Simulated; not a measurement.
**Varying the input for LiTiCl₃**

The reference input for the program (plane-wave DFT with PAW):

```yaml
crystal:
  lattice:
    - [5.05918, 0.0, 0.0]
    - [0.0, 5.05918, 0.0]
    - [0.0, 0.0, 4.860325]
  atoms:
    - { symbol: Li, position: [0.5, 0.5, 0.5] }
    - { symbol: Ti, position: [0.0, 0.0, 0.5], spin: 1.0 }
    - { symbol: Cl, position: [0.0, 0.5, 0.5] }
    - { symbol: Cl, position: [0.5, 0.0, 0.5] }
    - { symbol: Cl, position: [0.0, 0.0, 0.0] }
basis:
  ecutwfc: 420
kpoints:
  mp_grid: { grid: [4, 4, 4] }
hamiltonian:
  xc: pbe
scf:
  occupations: { method: gaussian, width: 0.1 }
  lower_state_search: "off"
output:
  forces: true
  stress: true
  eigenvalues: true
  populations: true
magnetization:
  spin_polarized: true
```

Command:

```bash
dft run input.yaml --threads 1 --pin off --max-ram 1331MiB --backend cpu --events-out ev --progress --plain --runs-dir out
```

The run converges in 13 SCF iterations on 18 irreducible k-points: pressure 0.72 GPa, no gap, cell moment 2.00 μB.

Settings here are deliberately varied, not converged. Each trial's input is given as a difference from the reference's; energies are extrapolated to zero smearing where there is one, and pressure is positive in compression.

Trial 1 (volume scaled):

```diff
 crystal:
   lattice:
-    - [5.05918, 0.0, 0.0]
-    - [0.0, 5.05918, 0.0]
-    - [0.0, 0.0, 4.860325]
+    - [4.8129850781, 0.0, 0.0]
+    - [0.0, 4.8129850781, 0.0]
+    - [0.0, 0.0, 4.6238069607]
   atoms:
-    - { symbol: Ti, position: [0.0, 0.0, 0.5], spin: 1.0 }
+    - { symbol: Ti, position: [0.0, 0.0, 0.5], spin: 1.57 }
 kpoints:
-  mp_grid: { grid: [4, 4, 4] }
+  mp_grid: { grid: [3, 2, 1] }
 hamiltonian:
+  hubbard: { sites: [{ species: Ti, l: d, u_eff: 3.4 }] }
 scf:
-  occupations: { method: gaussian, width: 0.1 }
+  occupations: { method: cold, width: 0.015 }
+  max_iter: 80
+  convergence: { dr2_threshold: "1e-10 eV" }
```

The run converges in 16 SCF iterations on 4 irreducible k-points: pressure 14.07 GPa, gap on the sampled k-points 0.28 eV (the reference is a metal, so it comes from the sampling or the changed settings), cell moment 2.00 μB. It warns that the count of filled bands differs between k-points; that the state wasn't tested for a lower one; that the mesh lowers the symmetry. Under a U the state reached may not be the lowest.

Trial 2:

```diff
 kpoints:
-  mp_grid: { grid: [4, 4, 4] }
+  mp_grid: { grid: [2, 2, 2] }
 scf:
-  occupations: { method: gaussian, width: 0.1 }
+  occupations: { method: tetrahedron }
+  n_extra_bands: 2.5
+  max_iter: 100
 output:
+  dos: { projected: true }
 magnetization:
+  magnetic_field: 300
```

The program refuses the input:

```text
Error: YAML parse error: error: line 21 column 18: invalid u64
```

Next try, with these keys changed back:

```diff
 scf:
-  n_extra_bands: 2.5
```

The run converges in 13 SCF iterations on 6 irreducible k-points: pressure 1.00 GPa, no gap, cell moment 2.00 μB (in the typed magnetic field). It warns that the printed bands weren't solved further after the SCF; that the state wasn't tested for a lower one; that forces and stress under tetrahedra may miss the energy's slope.

Trial 3 (atom left out):

```diff
 crystal:
   atoms:
-    - { symbol: Ti, position: [0.0, 0.0, 0.5], spin: 1.0 }
-    - { symbol: Cl, position: [0.0, 0.5, 0.5] }
+    - { symbol: Ti, position: [0.0, 0.0, 0.5], spin: 1.57 }
 kpoints:
-  mp_grid: { grid: [4, 4, 4] }
+  mp_grid: { grid: [1, 1, 1] }
 scf:
-  occupations: { method: gaussian, width: 0.1 }
+  occupations: { method: fermi_dirac, width: "0.005 Ry" }
```

The run converges in 18 SCF iterations on 1 irreducible k-point: pressure 3.86 GPa, cell moment 2.91 μB.

Trial 4:

```diff
 crystal:
   atoms:
-    - { symbol: Ti, position: [0.0, 0.0, 0.5], spin: 1.0 }
+    - { symbol: Ti, position: [0.0, 0.0, 0.5], spin: 1.57 }
 basis:
-  ecutwfc: 420
+  ecutwfc: 550
 kpoints:
-  mp_grid: { grid: [4, 4, 4] }
+  mp_grid: { grid: [1, 1, 1] }
 hamiltonian:
-  xc: pbe
+  xc: lda
 scf:
-  occupations: { method: gaussian, width: 0.1 }
+  occupations: { method: fermi_dirac, width: "300 K" }
+  mixing: { preconditioner: ldos }
+  initial_density: { chi_scale: 0, normalization: atom }
+  convergence: { dr2_threshold: "1e-8 eV" }
+  max_iter: 51
```

The run converges in 19 SCF iterations on 1 irreducible k-point: pressure 5.60 GPa, no gap, cell moment 2.00 μB. It warns that the SCF threshold is loose for the stress.

Trial 5:

```diff
 crystal:
   atoms:
-    - { symbol: Ti, position: [0.0, 0.0, 0.5], spin: 1.0 }
+    - { symbol: Ti, position: [0.0, 0.0, 0.5], spin: 1.57 }
 kpoints:
-  mp_grid: { grid: [4, 4, 4] }
+  mp_grid: { grid: [1, 1, 1], shift: [0.5, 0.5, 0.5] }
 scf:
-  occupations: { method: gaussian, width: 0.1 }
+  occupations: { method: gaussian, width: 0.19 }
+  max_iter: 100
```

The run converges in 29 SCF iterations on 1 irreducible k-point: energy 41.1 meV per atom below the reference, pressure 0.51 GPa, no gap, cell moment 2.00 μB.

Trial 6 (volume scaled):

```diff
 crystal:
   lattice:
-    - [5.05918, 0.0, 0.0]
-    - [0.0, 5.05918, 0.0]
-    - [0.0, 0.0, 4.860325]
+    - [5.699789416, 0.0, 0.0]
+    - [0.0, 5.699789416, 0.0]
+    - [0.0, 0.0, 5.4757547652]
   atoms:
-    - { symbol: Ti, position: [0.0, 0.0, 0.5], spin: 1.0 }
+    - { symbol: Ti, position: [0.0, 0.0, 0.5], spin: 1.57 }
-basis:
-  ecutwfc: 420
+basis: {}
 kpoints:
-  mp_grid: { grid: [4, 4, 4] }
+  mp_grid: { grid: [1, 1, 1] }
```

The run converges in 43 SCF iterations on 1 irreducible k-point: energy 713 meV per atom above the reference, pressure -2.53 GPa, no gap, cell moment 2.00 μB.

Wall time of the runs, where recorded: LDA single point (5 atoms), 2.6 s; PBE single point (5 runs, 4 to 5 atoms), 2.8 to 12 s each; PBE+U single point (5 atoms), 6.3 s. They ran on one thread (processor not recorded). The times give a sense of scale, and aren't a controlled comparison. The program was a development build.
